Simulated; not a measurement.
**CsHgBr3: settings compared**

Run with:

```bash
dft run input.yaml --threads 1 --pin off --max-ram 2560MiB --backend cpu --events-out ev --progress --plain --runs-dir out
```

The input file (plane waves):

```yaml
crystal:
  lattice:
    - [5.819614, 0.0, 0.0]
    - [0.0, 5.819614, 0.0]
    - [0.0, 0.0, 5.819614]
  atoms:
    - { symbol: Cs, position: [0.0, 0.0, 0.0] }
    - { symbol: Hg, position: [0.5, 0.5, 0.5] }
    - { symbol: Br, position: [0.0, 0.5, 0.5] }
    - { symbol: Br, position: [0.5, 0.0, 0.5] }
    - { symbol: Br, position: [0.5, 0.5, 0.0] }
  symmetry: { tolerance: 0.0003 }
kpoints:
  mp_grid: { grid: [3, 3, 3], shift: [0, 0, 0] }
magnetization:
  spin_polarized: false
scf:
  occupations: { method: fermi_dirac }
hamiltonian:
  pseudopotentials: { kind: paw }
  xc: r2scan
basis:
  ecutwfc: 500
output:
  forces: true
  stress: true
  eigenvalues: true
relax:
  max_steps: 40
  cell: {}
```

Origin of the cell: a database entry, scaled a little.

The smearing width isn't typed, so it takes its default of 0.1 eV.

Output of this run (shortened):

```
Pseudopotentials: kind: paw
Pseudopotential: Cs, paw, valence charge 9, recommended cutoff 500 eV (meta_gga), Cs.paw
Pseudopotential: Hg, paw, valence charge 20, recommended cutoff 500 eV (meta_gga), Hg.paw
Pseudopotential: Br, paw, valence charge 7, recommended cutoff 500 eV (meta_gga), Br.paw
Functional definition: r2SCAN
  exchange = r2scan_x(k0 = k0, k1 = k1, a1 = a1)
  correlation = r2scan_c
Crystal: 5 atoms, lattice volume = 197.098 Å³
Basis set: ecut = 500 eV, 4945 PW (Γ), exchange–correlation on 180×180×180 points (64 copies of the dense FFT grid, shifted against one another)
Bands: 30, of which v1, the nominal top of the filled ones, is band 25 counted from 1 (24 counted from 0)
Symmetry: 48 space group operations
[… 11 lines left out …]
Initial density: superposition of atomic densities (neutral atoms: chi_scale 0, normalization atom), corrected by the library's trained network
Functional: x = r2scan, c = r2scan; τ floored in thin density (d = 2e-4 eV/Å³)
SCF iter   1: F=—  HF=-27898.005110 eV  Δρ=4.79e-3  dr2=3.88e-2  dr2_τ=3.59e-2
SCF iter   2: F=—  HF=-27898.019253 eV  Δρ=2.14e-3  dr2=6.24e-3  dr2_τ=1.11e-3  defer=1
SCF iter   3: F=—  HF=-27898.019271 eV  Δρ=5.55e-4  dr2=6.24e-4  dr2_τ=2.98e-5  defer=1
SCF iter   4: F=—  HF=-27898.019307 eV  Δρ=1.24e-4  dr2=2.52e-5  dr2_τ=4.38e-6  defer=1
SCF iter   5: F=—  HF=-27898.019264 eV  Δρ=2.91e-5  dr2=2.19e-6  dr2_τ=4.44e-7  defer=1
SCF iter   6: F=—  HF=-27898.019265 eV  Δρ=7.40e-6  dr2=1.42e-7  dr2_τ=1.15e-8  defer=1
SCF iter   7: F=-27898.019265 eV  HF=-27898.019265 eV  Δρ=2.16e-6  dr2=1.51e-8  dr2_τ=1.47e-9
relax step   1: F+E_penalty+E_count = -27898.019265 eV  Δ(F+E_penalty+E_count) = +0.000e0 eV  max|allowed force component| = 0.0 eV/Å  Δτ_max = 0.0000 Å  P = -2.303 GPa  Ω = 197.098 Å³  (7 SC […]
relax step   2: F+E_penalty+E_count = -27898.152936 eV  Δ(F+E_penalty+E_count) = -1.337e-1 eV  max|allowed force component| = 0.0 eV/Å  Δτ_max = 0.0000 Å  P = -1.216 GPa  Ω = 185.329 Å³  ener […]
relax step   3: F+E_penalty+E_count = -27898.187563 eV  Δ(F+E_penalty+E_count) = -3.463e-2 eV  max|allowed force component| = 0.0 eV/Å  Δτ_max = 0.0000 Å  P = +0.417 GPa  Ω = 173.726 Å³  ener […]
relax step   4: F+E_penalty+E_count = -27898.190377 eV  Δ(F+E_penalty+E_count) = -2.814e-3 eV  max|allowed force component| = 0.0 eV/Å  Δτ_max = 0.0000 Å  P = -0.044 GPa  Ω = 176.550 Å³  ener […]
relax step   5: F+E_penalty+E_count = -27898.188144 eV  Δ(F+E_penalty+E_count) = +2.233e-3 eV  max|allowed force component| = 0.0 eV/Å  Δτ_max = 0.0000 Å  P = -0.052 GPa  Ω = 176.550 Å³  stress off target by 5.16e-2 GPa […]
relax step   6: F+E_penalty+E_count = -27898.188243 eV  Δ(F+E_penalty+E_count) = -9.862e-5 eV  max|allowed force component| = 0.0 eV/Å  Δτ_max = 0.0000 Å  P = -0.002 GPa  Ω = 176.230 Å³  ener […]
relax step   7: F+E_penalty+E_count = -27898.188128 eV  Δ(F+E_penalty+E_count) = +1.146e-4 eV  max|allowed force component| = 0.0 eV/Å  Δτ_max = 0.0000 Å  P = -0.002 GPa  Ω = 176.230 Å³  stress off target by 1.71e-3 GPa […]
SCF 7 converged in 4 iterations: F = -27898.188128 eV  dr2 = 1.04e-11
basis re-selected at this cell: Δ(F+E_penalty+E_count) = +1.146e-4 eV, ΔP = -0.000 GPa vs the last step (what re-selecting the basis moved, of the pressure what is left beyond the Pulay corre […]
SCF converged after 4 iterations
Free energy (F): -27898.188128 eV
Harris-Foulkes:  -27898.188128 eV  (|F-HF|=7.28e-12)
Internal energy: -27898.155569 eV  (E = F + TS)
E sigma→0 (E₀):  -27898.171849 eV
Entropy (-TS):   -0.032559 eV (-6.512 meV/atom)
Fermi energy:    3.447090 eV
--- Per-component energies (eV) ---
  E_band       = -695.930776
  E_kinetic    = 1145.888503
  E_local      = -5272.518096  (includes V_loc(G=0)·N_el)
  E_nonlocal   = 315.722641
  E_hartree    = 2176.159215
  E_xc         = -1121.620339
  E_vxc        = -768.686486  (∫ρ·V_xc dr)
  E_paw        = -21876.090319  (= ΣΔE_a)
  E_vpaw       = -512.288102  (= ΣTr[D̂ρ^β])
  E_aug_tail   = 0.000393  (compensation charges beyond the density's cutoff)
  E_vtau       = 43.632010  (kinetic-family band-sum trace: ∫τ·v_τ [+ j·A + Jᵃ·Aᵃ] dr)
  E_ewald      = -3265.123937
  E_core_change = -0.573630  (= ΣΔE_core)
  E_smearing   = -0.032559  (= −TS)
  Σ components = -27898.188128   (vs F -27898.188128, Δ=0.00e0)
--- Forces (eV/Å), atoms counted from 1 ---
  atom   1  Cs    -0.000000     0.000000    -0.000000
  atom   2  Hg     0.000000     0.000000     0.000000
  atom   3  Br    -0.000000    -0.000000    -0.000000
  atom   4  Br    -0.000000    -0.000000     0.000000
  atom   5  Br    -0.000000    -0.000000     0.000000
  max |Σ_I F_I| component: 0.0 eV/Å
--- Stress (GPa, compression-positive) ---
       -0.001706       0.000000       0.000000
        0.000000      -0.001706       0.000000
        0.000000       0.000000      -0.001706
  P = ⅓ Tr σ = -0.0017 GPa (-0.017 kbar)
--- Relaxed structure (5 steps of the walk, 5 accepted, 2 SCFs on fresh bases) ---
  F+E_penalty+E_count = -27898.188128 eV   max|allowed force component| = 0.0 eV/Å   (the final SCF, on the basis selected at the relaxed cell)
  cell:  # Å, volume = 176.2295 Å³
    - [5.606514, 0.0, 0.0]
    - [0.0, 5.606514, 0.0]
    - [0.0, 0.0, 5.606514]
  atoms:
    - { symbol: Cs, position: [0.0, 0.0, 0.0] }
    - { symbol: Hg, position: [0.5, 0.5, 0.5] }
    - { symbol: Br, position: [0.0, 0.5, 0.5] }
    - { symbol: Br, position: [0.5, 0.0, 0.5] }
    - { symbol: Br, position: [0.5, 0.5, 0.0] }
```

The same input was run again with these changes:

1. `basis.ecutwfc` 500 → "22.0 Ry"; `scf.n_extra_bands` default → 1; `scf.mixing.algorithm` default → msr1; `scf.mixing.beta` default → 0.7; `scf.mixing.ndim` default → 4
2. `scf.lower_state_search` default → light; `scf.occupations.method` fermi_dirac → tetrahedron
3. `crystal.symmetry` { tolerance: 0.0003 } → { detect: false }
4. `hamiltonian.pseudopotentials` { kind: paw } → { kind: paw, source: jth }

```
 run        end  SCF iterations  volume (Å³/atom)  max force component (eV/Å)  moment (μB)  ΔE(σ→0) (meV/atom)
base  converged              40             35.25                       0.000            –                   0
   1  converged              52             35.32                       0.000            –               43.71
   2  converged              60             35.31                       0.000            –                7.48
   3  converged              30             35.30                       0.001            –               -0.01
   4  converged              34             35.29                       0.000            –                   –
```

Energies are compared only where functional, datasets, charge and starting cell are the same.

Not properties of the system: run 1 (too coarse or loose: `basis.ecutwfc` = "22.0 Ry", `scf.n_extra_bands` = 1).

Caveats of the base run: no spin-orbit coupling, though heavy elements are present; the k mesh is coarse if the cell is a metal; the relaxation held the start's symmetry, so the end may be a saddle point.

Run 1: the cutoff lies below the datasets' advice.
Run 2: forces and stress under tetrahedra may miss the slope of the energy.
Run 3: the displaced walk ended near the symmetry of the start; the program displaced the start to leave a saddle point.
Run 4: the cutoff lies below the datasets' advice.

Time of the base run: 45 s on 1 thread of Arm Neoverse V1, with other jobs on the host, peak memory 0.78 GiB, from the program's own first density.
